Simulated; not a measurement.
LiMgBN$_{2}$:
```
LiMgBN2
1.0
   -1.88481     1.88481     4.42999
    1.88481    -1.88481     4.42999
    1.88481     1.88481    -4.42999
Li Mg B N
1 1 1 2
Direct
  0.25000   0.75000   0.50000
  0.75000   0.25000   0.50000
  0.50000   0.50000   0.00000
  0.65085   0.65085   0.00000
  0.34915   0.34915   0.00000
```

Relaxed with r²SCAN.

### Question
Give the Bader charges and volumes of the independent atoms, from the unnamed program at the r²SCAN level (PAW).

### Answer


| atom | Bader charge (e) | Bader volume (Å³) |
|---|---|---|
| Li1 | +0.88 | 3.1 |
| Mg2 | +1.71 | 5.5 |
| B3 | +2.19 | 3.6 |
| N4 | -2.39 | 25.0 |

Space group I-4m2. The workflow started from a Materials Project entry (that database holds measured and hypothetical structures alike); the Crystallography Open Database copy checked does not list it. With Li and Mg taken as one species the cell has the higher symmetry I4/mmm, so it may be an ordered model of a mixed-site phase. Whether it is the stable phase at ambient conditions was not checked. The cell was relaxed with r²SCAN under the symmetry of its start; whether a distortion lowers the energy is not shown.

Potentials: the later of the program's two PAW sets.
